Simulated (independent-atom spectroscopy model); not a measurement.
# GaCl₂: neutron scattering length density

Material: GaCl₂, density 2.823 g/cm³ (from a DFT-relaxed cell). Computed from tabulated neutron scattering lengths and cross sections; absorption goes as the wavelength, and magnetic scattering is left out.

Wavelength 1 Å.

| Item | Value |
| --- | --- |
| Scattering length density | 3.20 × 10⁻⁶ Å⁻² |
| Critical q | 0.0127 Å⁻¹ |
| Absorption coefficient | 0.469 cm⁻¹ |
| Incoherent coefficient | 0.130 cm⁻¹ |
| N × coherent cross section (no crystal structure) | 0.359 cm⁻¹ |
| 1/e length, absorption and incoherent | 16.7 mm |
| X-ray scattering length density at Cu Kα (rₑNΣf₁, Henke) | 22.0 × 10⁻⁶ Å⁻² |
